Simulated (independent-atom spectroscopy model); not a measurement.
Model calculation of the specular X-ray reflectivity by Parratt recursion with Névot-Croce roughness and Henke factors; no beam divergence or background; θ is the grazing angle of incidence, not 2θ. Photon energy 17479.3 eV (λ = 0.7093 Å).

Task: A film of Al lies on GaAs (density 5.32 g/cm³, roughness 0.98 nm). What thickness, density and surface roughness give this curve?

```
θ (°)  log₁₀ R
 0.07     0.00
 0.09    -0.01
 0.11    -0.02
 0.13    -0.24
 0.15    -0.51
 0.17    -1.23
 0.19    -2.73
 0.21    -2.28
 0.23    -2.01
 0.25    -2.22
 0.27    -2.87
 0.29    -5.56
 0.31    -3.18
 0.33    -2.96
 0.35    -3.15
 0.37    -3.75
 0.39    -6.50
 0.41    -4.05
 0.43    -3.79
 0.45    -3.92
 0.47    -4.44
 0.49    -6.28
 0.51    -4.96
 0.53    -4.59
 0.55    -4.67
 0.57    -5.09
 0.59    -6.31
 0.61    -5.96
 0.63    -5.44
 0.65    -5.44
 0.67    -5.78
 0.69    -6.67
 0.71    -7.16
 0.73    -6.35
 0.75    -6.27
 0.77    -6.53
 0.79    -7.22
 0.81    -8.89
 0.83    -7.35
 0.85    -7.17
 0.87    -7.35
 0.89    -7.89
```

Result: The curve was made with thickness 19.1 nm, density 2.68 g/cm³ and roughness 0.99 nm. In a fit the fringe spacing fixes the thickness, the fringe contrast the density (the film is lighter than the substrate, whose critical angle can dominate), and the decay at high angle the roughness. Three successive clear minima on this grid, from 0.59° to 0.81°, give λ/(2Δsin θ) ≈ 18 nm without a refraction correction.
